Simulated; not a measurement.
# FeCo3 (P-6m2) at 2 levels of theory

One geometry, relaxed with PBE; plane waves with PAW potentials, scalar-relativistic. Gaps are the least over mesh and band path; pressure is positive in compression.

```yaml
crystal:
  lattice:
    - [2.49643, 0.00000, 0.00000]
    - [-1.24821, 2.16197, 0.00000]
    - [0.00000, 0.00000, 8.21749]
  atoms:
    - { symbol: Fe, position: [0.66667, 0.33333, 0.50000] }
    - { symbol: Co, position: [0.66667, 0.33333, 0.00000] }
    - { symbol: Co, position: [0.33333, 0.66667, 0.75559] }
    - { symbol: Co, position: [0.33333, 0.66667, 0.24441] }
```

| level | cutoff (eV) | k mesh | gap (eV) | pressure (GPa) | largest moment (μB) |
| --- | --- | --- | --- | --- | --- |
| PBE | 420 | 24×24×6 | 0 | 0.0 | 2.43 |

**Question.** What comes out on the same cell with r2SCAN?

**Answer.**
```json
{"level": "r2SCAN", "cutoff (eV)": "500", "k mesh": "24×24×6", "gap (eV)": "0", "pressure (GPa)": "-1.6", "largest moment (μB)": "2.83"}
```

The state reached may not be the lowest one.

The cell was found from a structure generator's guess, not taken from experiment.

Cost: 3 of the runs behind this (inputs of 4 atoms) took 33 s to 2 min of wall time each, on 4 threads of Intel Xeon 6975P-C (Granite Rapids). Of these: PBE cell relaxation, 1.8 min; r2SCAN single point, 2 min. The times give a sense of scale, and aren't a controlled comparison. The hosts were shared, and the program was a development build.
